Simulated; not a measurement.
A starting guess for InGaSbAs:

```
CELL_PARAMETERS angstrom
      4.29709     0.00000     0.00000
      0.00000     4.29709     0.00000
      0.00000     0.00000     6.07700
ATOMIC_POSITIONS crystal
  In 0.00000 0.00000 0.00000
  As 0.50000 0.00000 0.24852
  Ga 0.50000 0.50000 0.49851
  Sb 0.00000 0.50000 0.75000
```

### Question
What pressure and largest force component does the unnamed program at the PBE level (PAW) find here?

### Answer
4.5 GPa and 1.57 eV/Å.

### Question
Cell and atoms are relaxed under the start's symmetry. What changes?

### Answer
The volume grows by 6.4 % and the energy changes by -87 meV/atom; space group Pmm2. Structure at the end of this first relaxation, on a coarse k-mesh:
```
CELL_PARAMETERS angstrom
      4.39700     0.00000     0.00000
      0.00000     4.36011     0.00000
      0.00000     0.00000     6.22628
ATOMIC_POSITIONS crystal
  In 0.00000 0.00000 0.01764
  As 0.50000 0.00000 0.26585
  Ga 0.50000 0.50000 0.48379
  Sb 0.00000 0.50000 0.72975
```

The start of the workflow was typed in or built on a structure type; neither database checked (COD, Materials Project) lists it. Whether it is the stable phase at ambient conditions was not checked. The PBE relaxation kept the symmetry of its start; whether a distortion lowers the energy is not shown. Spin–orbit coupling is left out wherever it is not named.

Potentials: the later of the program's two PAW sets.
